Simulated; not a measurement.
V2O3:
```
CELL_PARAMETERS angstrom
      2.38709     1.37819     4.74419
     -2.38709     1.37819     4.74419
      0.00000    -2.75637     4.74419
ATOMIC_POSITIONS crystal
  V  0.83972 0.83972 0.83972
  V  0.66028 0.66028 0.66028
  V  0.16028 0.16028 0.16028
  V  0.33972 0.33972 0.33972
  O  0.07567 0.42433 0.75000
  O  0.75000 0.07567 0.42433
  O  0.42433 0.75000 0.07567
  O  0.92433 0.57567 0.25000
  O  0.25000 0.92433 0.57567
  O  0.57567 0.25000 0.92433
```
Starting moments (μB, in the order of the atoms V V V V O O O O O O): 1.1 1.1 1.1 1.1 0.0 0.0 0.0 0.0 0.0 0.0.

Relaxed with PBEsol. Special points in fractions of this cell's reciprocal vectors: Γ (0.000, 0.000, 0.000); T (0.500, 0.500, 0.500); H2 (0.777, 0.223, 0.500); H0 (0.500, -0.223, 0.223); L (0.500, 0.000, 0.000); S0 (0.361, -0.361, 0.000); S2 (0.639, 0.000, 0.361); F (0.500, 0.000, 0.500).

List the band energies nearest the Fermi level at these points for PBEsol in a plane-wave PAW code.

In eV from the Fermi level; about four levels below and three above (degenerate sets whole), none deeper than 8.9 eV; points with the same levels are listed once.

```tsv
k	below	above
Γ ↑	-0.69 -0.69 -0.55 -0.55	0.22 0.82 0.82
T ↑	-0.56 -0.56 -0.56 -0.56 -0.04 -0.04	0.30 0.30 0.30 0.30
H2 ↑	-0.86 -0.86 -0.33 -0.33	0.50 0.50 0.83 0.83
L ↑	-0.47 -0.47 -0.33 -0.33	0.36 0.36 0.58 0.58
S0 ↑	-0.92 -0.82 -0.35 -0.23	0.47 0.54 0.79
F ↑	-1.05 -0.82 -0.50 -0.07	0.27 0.37 0.77
Γ ↓	-3.74 -3.33 -3.33 -1.15	0.26 0.26 0.59 0.59
T ↓	-4.12 -4.12 -4.12 -4.12	0.48 0.48 0.76 0.76 0.76 0.76
H2 ↓	-3.89 -3.89 -0.75 -0.75	0.25 0.25 0.80 0.80
L ↓	-3.76 -3.76 -0.59 -0.59	0.56 0.56 0.75 0.75
S0 ↓	-4.11 -3.66 -0.91 -0.78	0.15 0.36 0.85
F ↓	-4.27 -3.64 -0.90 -0.64	0.05 0.29 0.69
```

Space group R-3c (corundum). The PBEsol relaxation kept the symmetry of its start. Spin order of the final state: ferromagnetic, chosen from 5 collinear starts compared on coarse meshes (ties went to the first, and starts can fall back to one state), not a proven ground state. No Hubbard U is applied. The compound may be a true metal, but semilocal functionals without U, or a wrong spin order, can also close a gap.

Potentials: the later of the program's two PAW sets.
